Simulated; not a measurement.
hypothetical BN (space group P6_422)

```yaml
crystal:
  lattice:
    - [2.59522, 0.00000, 0.00000]
    - [-1.29761, 2.24752, 0.00000]
    - [0.00000, 0.00000, 5.79673]
  atoms:
    - { symbol: B, position: [0.50000, 0.50000, 0.16667] }
    - { symbol: B, position: [0.50000, 0.00000, 0.50000] }
    - { symbol: B, position: [0.00000, 0.50000, 0.83333] }
    - { symbol: N, position: [0.50000, 0.50000, 0.66667] }
    - { symbol: N, position: [0.50000, 0.00000, 0.00000] }
    - { symbol: N, position: [0.00000, 0.50000, 0.33333] }
```

Grid over V/V₀ and (c/a)/(c/a)₀, subscript 0 meaning the relaxed cell; the conventional c axis lies along z; no internal relaxation.

The numbers are results of PBEsol (plane waves to 420 eV, PAW, scalar-relativistic), not measurements. k mesh 14×14×6 (Γ-centred), Fermi-Dirac smearing 0.05 eV. The energy includes the smearing's −TS. BN was placed on the given prototype; in this space group it isn't among the measured cells at hand, so it is a hypothetical phase, unless it forms under other conditions; the measured ambient cells at hand have space group No. 186 or 194 or 216. BN was relaxed with its symmetry unable to fall. The relaxation of BN began in P3_121 and ended in this group. ΔE is measured from the relaxed starting cell.

Task: Predict the ΔE (eV/atom) at all points of the grid V/V₀ = 0.960, 0.980, 1.000, 1.020, 1.040 by (c/a)/(c/a)₀ = 0.880, 0.940, 1.000, 1.060, 1.120.

Result: ΔE (eV/atom), with V/V₀ across and (c/a)/(c/a)₀ down:

```tsv
(c/a)/(c/a)₀ \ V/V₀	0.960	0.980	1.000	1.020	1.040
0.880	0.1735	0.1620	0.1566	0.1567	0.1619
0.940	0.0516	0.0417	0.0379	0.0397	0.0464
1.000	0.0117	0.0028	0.0000	0.0026	0.0103
1.060	0.0465	0.0380	0.0355	0.0386	0.0465
1.120	0.1490	0.1404	0.1378	0.1407	0.1485
```

(A scan under strain: stresses follow from slopes of the energy per volume, elastic moduli from its curvatures.)
